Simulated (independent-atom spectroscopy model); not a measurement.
X-ray reflectivity of MgF₂ / Si

Calculated: specular X-ray reflectivity by Parratt recursion with Névot-Croce roughness and Henke factors; no beam divergence or background; θ is the grazing angle of incidence, not 2θ. Photon energy 10000 eV; layers from the top.

```
layer  density (g/cm³)  thickness (nm)  roughness of its top (nm)
 MgF₂             2.93            13.9                       0.57
   Si             2.33       substrate                       0.33
```

(θ (°), log₁₀ R): (0.100, 0.00), (0.150, -0.01), (0.200, -0.39), (0.250, -1.11), (0.300, -1.89), (0.350, -2.20), (0.400, -2.26), (0.450, -2.49), (0.500, -2.90), (0.550, -3.25), (0.600, -3.25), (0.650, -3.27), (0.700, -3.46), (0.750, -3.82), (0.800, -4.09), (0.850, -4.02), (0.900, -4.00), (0.950, -4.18), (1.000, -4.55), (1.050, -4.81), (1.100, -4.69), (1.150, -4.63), (1.200, -4.80), (1.250, -5.19), (1.300, -5.51), (1.350, -5.32), (1.400, -5.23), (1.450, -5.38), (1.500, -5.81), (1.550, -6.25), (1.600, -5.95), (1.650, -5.80), (1.700, -5.93), (1.750, -6.40), (1.800, -7.09), (1.850, -6.60), (1.900, -6.36), (1.950, -6.47), (2.000, -6.95), (2.050, -8.18)

The reflectivity stays below one half from 0.2° on. Away from its ends the grid shows 5 minima deeper than 0.02 in log₁₀ R, and log₁₀ R is -8.2 at 2.05°.
